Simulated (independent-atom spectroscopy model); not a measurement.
## X-ray reflectivity of LiF / MgO

Calculated: specular X-ray reflectivity by Parratt recursion with Névot-Croce roughness and Henke factors; no beam divergence or background; θ is the grazing angle of incidence, not 2θ. Photon energy 8047.8 eV; layers from the top.

```csv
layer,density (g/cm³),thickness (nm),roughness of its top (nm)
LiF,2.31,3.25,0.57
MgO,3.58,substrate,0.35
```

(θ (°), log₁₀ R): (0.100, 0.00), (0.150, 0.00), (0.200, -0.01), (0.250, -0.02), (0.300, -0.82), (0.350, -1.45), (0.400, -1.91), (0.450, -2.32), (0.500, -2.72), (0.550, -3.13), (0.600, -3.59), (0.650, -4.14), (0.700, -4.74), (0.750, -4.73), (0.800, -4.42), (0.850, -4.22), (0.900, -4.10), (0.950, -4.04), (1.000, -4.01), (1.050, -4.01), (1.100, -4.03), (1.150, -4.06), (1.200, -4.11), (1.250, -4.17), (1.300, -4.24), (1.350, -4.32), (1.400, -4.41), (1.450, -4.51), (1.500, -4.62), (1.550, -4.75), (1.600, -4.88), (1.650, -5.03), (1.700, -5.20), (1.750, -5.39), (1.800, -5.59), (1.850, -5.83), (1.900, -6.10), (1.950, -6.39), (2.000, -6.65), (2.050, -6.77)

The reflectivity stays below one half from 0.3° on. Away from its ends the grid shows 1 minimum deeper than 0.02 in log₁₀ R, and log₁₀ R is -6.8 at 2.05°.
